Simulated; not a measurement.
**MgPa in the CsCl-type structure**

Method: PBE+U (U_eff = 3 eV on Pa 5f), scalar-relativistic; collinear spin; PAW, 420 eV, 4×4×4 k-mesh, Gaussian smearing of 0.05 eV; PAW files: the program's generated set soft_2.

```yaml
crystal:
  lattice:
    - [3.79494, 0.00000, 0.00000]
    - [0.00000, 3.79494, 0.00000]
    - [0.00000, 0.00000, 3.79494]
  atoms:
    - { symbol: Pa, position: [0.00000, 0.00000, 0.00000] }
    - { symbol: Mg, position: [0.50000, 0.50000, 0.50000] }
```

The cell came from substitution into a structure type; no database entry of this phase was matched, which doesn't show that none exists.

Starting moments: Pa 1.1 μB on each such atom, all parallel.

The open shells were started in several ways at this geometry.

(1) Which starts reach the lowest state found, and how high do the others end?
- carried from the relaxation
- from atoms, symmetry kept, no search for lower states
- from atoms, default search
- typed occupation matrices (real harmonics drawn at random), symmetry off
- typed occupation matrices (random orbitals), symmetry off
- from atoms, wider search

Answer:

(1) 
| start | above the lowest (meV/atom) | gap on the mesh (eV) | P (GPa) | largest spin moment (μB) | natural occupations | electrons by representation |
| --- | --- | --- | --- | --- | --- | --- |
| carried from the relaxation | 0.0 | metal | 0.6 | 1.18 | Pa1 up: 0.03 0.03 0.03 0.04 0.04 0.04 0.99; Pa1 down: 0.00 0.01 0.01 0.01 0.03 0.03 0.03 | 1.0 in A2u |
| from atoms, symmetry kept, no search for lower states | 329.5 | metal | -1.6 | 1.36 | Pa1 up: 0.02 0.04 0.04 0.04 0.38 0.38 0.38; Pa1 down: 0.00 0.01 0.01 0.01 0.02 0.02 0.02 | 1.2 in T1u |
| from atoms, default search | 0.0 | metal | 0.6 | 1.18 | Pa1 up: 0.03 0.03 0.03 0.04 0.04 0.04 0.99; Pa1 down: 0.00 0.01 0.01 0.01 0.03 0.03 0.03 | 1.0 in A2u |
| typed occupation matrices (real harmonics drawn at random), symmetry off | 64.5 | metal | 0.5 | 1.14 | Pa1 up: 0.02 0.02 0.02 0.03 0.06 0.06 0.97; Pa1 down: 0.01 0.01 0.01 0.01 0.03 0.03 0.03 | 1.0 in T1u |
| typed occupation matrices (random orbitals), symmetry off | 17.0 | metal | 0.5 | 1.09 | Pa1 up: 0.02 0.03 0.03 0.03 0.04 0.04 0.97; Pa1 down: 0.01 0.01 0.01 0.01 0.03 0.03 0.03 | 1.0 in T1u |
| from atoms, wider search | 0.0 | metal | 0.6 | 1.18 | Pa1 up: 0.03 0.03 0.03 0.04 0.04 0.04 0.99; Pa1 down: 0.00 0.01 0.01 0.01 0.03 0.03 0.03 | 1.0 in A2u |

3 of 6 starts end within 2 meV/atom of the lowest state.

Representations are the program's labels for the first open shell's part-filled spin channel, by the site's point group or the nearest higher one; shares under 0.25 are left out.

«typed occupation matrices (real harmonics drawn at random), symmetry off» didn't keep its typed occupations; «typed occupation matrices (random orbitals), symmetry off» didn't keep its typed occupations

Of the lowest state: With a Hubbard U or exact exchange the result depends on the state in which the open shell ends, and a lower one can't be excluded. Spin–orbit coupling, which matters for such heavy elements, is left out. Site moments are of spin, integrated over atomic spheres. Outside insulating oxides and halides a U of this size tends to overlocalise the f electrons and swell the cell by several per cent or more; the magnetism that it makes in a metal isn't a prediction either. The k-mesh is coarse, so small energy differences aren't converged.

Run times: 7 of the runs behind this (inputs of 2 atoms) needed 5 to 92 s of wall time each (median 63 s), on 2 threads (processor not recorded). The program was a development build.
